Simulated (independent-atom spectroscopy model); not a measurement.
**Electron backscattering and penetration of K₂Sb₄S₇**

Material: K₂Sb₄S₇, density 3.479 g/cm³ (from a DFT-relaxed cell). Monte Carlo simulation with 6000 electron tracks, free-atom Dirac elastic cross sections and the Joy-Luo stopping power; no straggling, secondaries or channelling.

Beam tilt 0° from the normal.

```tsv
beam (keV)	backscatter coefficient	mean exit energy / beam energy	depth holding 99 % of tracks (nm)	median deposition depth (nm)	radius holding 90 % of exits (nm)
7	0.33	0.70	480	150	260
25	0.34	0.70	3800	1200	2100
50	0.35	0.71	12000	3700	6800
```

Run: 2.4 s of CPU time on 1 thread of Intel(R) Xeon(R) Processor @ 2.60GHz (shared host), peak memory 0.87 GiB.
